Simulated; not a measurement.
Input file for the program:

Input:
```yaml
crystal:
  lattice:
    - [2.9016803127, 0.0, 0.0]
    - [-1.4508401563, 2.5129288644, 0.0]
    - [0.0, 0.0, 4.5851982464]
  atoms:
    - { symbol: Ti, position: [0.3333333333, 0.6666666667, 0.25] }
    - { symbol: Ti, position: [0.6666666667, 0.3333333333, 0.75] }
kpoints:
  mp_grid: { grid: [16, 16, 9] }
hamiltonian:
  xc: pbesol
  pseudopotentials: { paw: { folder: ./paw }, kind: paw }
scf:
  occupations: { method: fermi_dirac, width: 0.1 }
phonons:
  method: dfpt
  response_accuracy: low
  eigenvectors: true
  rigid_motions: translations
```

Output (shortened):

```
zone centre: on kpoints.mp_grid the ground state, and the responses unless they are solved on pairs of k-points, stand on 365 of the mesh's 2304 k-points, …
Pseudopotentials: kind: paw
Pseudopotential: Ti, paw, valence charge 12
Functional definition: PBEsol
Crystal: 2 atoms, lattice volume = 33.434 Å³
Basis set: ecut = 420 eV, 627 PW (Γ), exchange–correlation on 40×40×64 points (8 copies of the dense FFT grid, shifted against one another)
Bands: 16, of which v1, the nominal top of the filled ones, is band 12 counted from 1 (11 counted from 0)
Symmetry: 24 space group operations
k-points: 365 of 2304 (irreducible under 4 space group operations, time reversal used)
PAW frozen core: Ti, regenerated for the run's functional, and the local potential with it
Initial density: superposition of atomic densities (chi_scale 0.1, normalization cell)
Initial wavefunctions: pseudopotential atomic-orbital guess
Eigensolver: davidson
Functional: x = pbesol(κ = 0.804, μ = 0.12345679012345678), c = pbesol(β = 0.046)
SCF iter   1: F=—  HF=-4948.300161 eV  |F-HF|=—  |Δ(HF+E_count)|=         —  Δρ=6.39e-2  dr2=1.39e0  ethr=3.10e-3  ⟨swp⟩=4.4  Hψ=53050  notcnv=0  defer=25
all-band conjugate gradients solve this SCF's bands
automatic band count: the SCF goes on with 20 bands, as 16 were too few: they end inside the smearing window of the response
preconditioner: auto → none
SCF iter   2: F=—  HF=-4947.989436 eV  |F-HF|=—  |Δ(HF+E_count)|=   3.11e-1  Δρ=3.64e-2  dr2=4.78e-1  ethr=3.10e-3  ⟨swp⟩=2.0  Hψ=12416  notcnv=0  defer=133
SCF iter   3: F=—  HF=-4947.835292 eV  |F-HF|=—  |Δ(HF+E_count)|=   1.54e-1  Δρ=1.47e-3  dr2=3.66e-4  ethr=1.99e-3  ⟨swp⟩=2.8  Hψ=13201  notcnv=0  defer=133
SCF iter   4: F=—  HF=-4947.835346 eV  |F-HF|=—  |Δ(HF+E_count)|=   5.38e-5  Δρ=1.28e-4  dr2=3.39e-6  ethr=1.52e-6  ⟨swp⟩=2.3  Hψ=13202  notcnv=0  defer=123
SCF iter   5: F=—  HF=-4947.835351 eV  |F-HF|=—  |Δ(HF+E_count)|=   4.62e-6  Δρ=6.60e-5  dr2=1.01e-6  ethr=1.41e-8  ⟨swp⟩=2.0  Hψ=11651  notcnv=0  defer=123
SCF iter   6: F=—  HF=-4947.835350 eV  |F-HF|=—  |Δ(HF+E_count)|=   4.98e-7  Δρ=9.77e-6  dr2=1.58e-8  ethr=4.19e-9  ⟨swp⟩=2.9  Hψ=11470  notcnv=0  defer=123
SCF iter   7: F=—  HF=-4947.835350 eV  |F-HF|=—  |Δ(HF+E_count)|=   6.53e-9  Δρ=1.02e-6  dr2=2.50e-10  ethr=6.60e-11  ⟨swp⟩=3.0  Hψ=12252  notcnv=0  defer=123
SCF iter   8: F=-4947.835350 eV  HF=-4947.835350 eV  |F-HF|=1.82e-12  |Δ(HF+E_count)|=  1.16e-10  Δρ=4.02e-8  dr2=1.60e-13  ethr=1.00e-12  ⟨swp⟩=6.5  Hψ=26104  notcnv=0
SCF 1 converged in 8 iterations: F = -4947.835350 eV  dr2 = 1.60e-13
DFPT response loops at Γ: preconditioner auto → Kerker (q_TF=auto, 2.582 Å⁻¹) (partly filled bands, converged f_vac=0.000) …
SCF converged after 8 iterations
Free energy (F): -4947.835350 eV
Harris-Foulkes:  -4947.835350 eV  (|F-HF|=1.82e-12)
Internal energy: -4947.761690 eV  (E = F + TS)
E sigma→0 (E₀):  -4947.798520 eV
Entropy (-TS):   -0.073660 eV (-36.830 meV/atom)
Fermi energy:    13.749411 eV
--- Per-component energies (eV) ---
  E_band       = -302.082678
  E_kinetic    = 563.648925
  E_local      = -1704.829489  (includes V_loc(G=0)·N_el)
  E_nonlocal   = 123.888521
  E_hartree    = 676.685674
  E_xc         = -230.852989
  E_vxc        = -290.440999  (∫ρ·V_xc dr)
  E_paw        = -2034.792684  (= ΣΔE_a)
  E_vpaw       = -347.720817  (= ΣTr[D̂ρ^β])
  E_aug_tail   = -0.000162  (compensation charges beyond the density's cutoff)
  E_ewald      = -2341.788254
  E_core_change = 0.278769  (= ΣΔE_core)
  E_smearing   = -0.073660  (= −TS)
  E_closure    = 0.000000  (closes the sum)
  Σ components = -4947.835350   (vs F -4947.835350, Δ=0.00e0)
  [band-id]    e_kinetic+e_local+e_nonlocal+2·e_hartree+e_vxc+e_vpaw+e_augmentation_tail = -302.082673   (vs E_band -302.082678, Δ=4.25e-6)
--- Band table (eV; the first three rows and the last of 365) ---
  k-point 0: bands = ["-42.7401", "-42.5742", "-19.4994", "-18.7727", "-18.7727", "-18.6773", "-18.6560", "-18.6560", "7.5007", "10.9885", "14.5650", "14.5650", "14.6714", "14.7196", "15.1013", "15.1013", "15.4602", "15.4602", "17.1023", "17.1023"]
  k-point 1: bands = ["-42.7352", "-42.5793", "-19.4756", "-18.7692", "-18.7692", "-18.7032", "-18.6595", "-18.6595", "7.6092", "10.9444", "14.4794", "14.5093", "14.5093", "14.6578", "15.0392", "15.0392", "15.5881", "15.5881", "17.1109", "17.1109"]
  k-point 2: bands = ["-42.7210", "-42.5939", "-19.4069", "-18.7774", "-18.7591", "-18.7591", "-18.6697", "-18.6697", "7.9264", "10.7659", "14.0873", "14.4194", "14.4194", "14.4850", "14.8829", "14.8829", "15.8849", "15.8849", "17.1068", "17.1068"]
  k-point 364: bands = ["-42.5767", "-42.5671", "-19.3113", "-19.2940", "-19.0070", "-18.9768", "-18.8148", "-18.7873", "11.6759", "11.7788", "13.0362", "13.2960", "13.5679", "13.7628", "15.2179", "15.5734", "17.1826", "17.4863", "18.6999", "19.0066"]
  band table: 20 of 20 bands, residual norms ≤ 1.0e-3 eV
--- Phonons (Γ-DFPT): 2 representative perturbations + reference, on 365 of 2304 k-points (Σ response iterations 6) ---
  k mesh reduced under 4 symmetry operations, with k and −k counted as one. Each operation leaves every solved displacement unchanged or reverses it
  ASR residual: 5.334e-4 → 0.000e0 eV/Å²; symmetrization residual: 4.046e-10 eV/Å²
  ASR residual per site (eV/Å²): 5.33e-4 5.33e-4
  Γ frequencies (cm⁻¹): 0.00 0.00 0.00 118.97 118.97 204.19
  non-analytic LO–TO correction: not included (Born effective charges unavailable; polar crystals: no LO–TO splitting at Γ)
```

Cost: about 40 core-seconds (a rough figure) on shared cores.

Space group P6_3/mmc (hcp (Mg type)). The PBEsol relaxation kept the symmetry of its start; of distortions, only those at the zone centre were tested. The run is not spin-polarised. As this level gives no gap, phonon frequencies hold no LO–TO term and depend on the k-mesh and smearing (Fermi–Dirac, 0.1 eV here). Axis ratios of metals converge slowly with the k-mesh, so a and c are less sure than the volume.

Potentials: the earlier of the program's two PAW sets. The files were generated under PBE; for other functionals the program regenerates the frozen cores, and for LDA and PBEsol the local potential too.

The program is a plane-wave DFT code.
